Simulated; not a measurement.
A starting guess for SiRu:

```yaml
crystal:
  lattice:
    - [2.98162, 0.00000, 0.00000]
    - [0.00000, 2.98162, 0.00000]
    - [0.00000, 0.00000, 2.98162]
  atoms:
    - { symbol: Ru, position: [0.00000, 0.00000, 0.00000] }
    - { symbol: Si, position: [0.50000, 0.50000, 0.50000] }
```

Question: What pressure does DFT-r²SCAN with PAW potentials find here?

Answer: -17.1 GPa.

Question: Cell and atoms are relaxed under the start's symmetry. What changes?

Answer: The volume shrinks by 6.8 % and the energy changes by -51 meV/atom; space group Pm-3m. Structure at the end of this first relaxation, on a coarse k-mesh:
```yaml
crystal:
  lattice:
    - [2.91260, 0.00000, 0.00000]
    - [0.00000, 2.91260, 0.00000]
    - [0.00000, 0.00000, 2.91260]
  atoms:
    - { symbol: Ru, position: [0.00000, 0.00000, 0.00000] }
    - { symbol: Si, position: [0.50000, 0.50000, 0.50000] }
```

The starting cell was generated by putting these elements on the sites of the CsCl structure type. RuSi is known in this type and in the FeSi type. Whether it is the stable phase at ambient conditions was not checked. The cell was relaxed with r²SCAN under the symmetry of its start; whether a distortion lowers the energy is not shown. The run is not spin-polarised.

Potentials: the later of the program's two PAW sets.
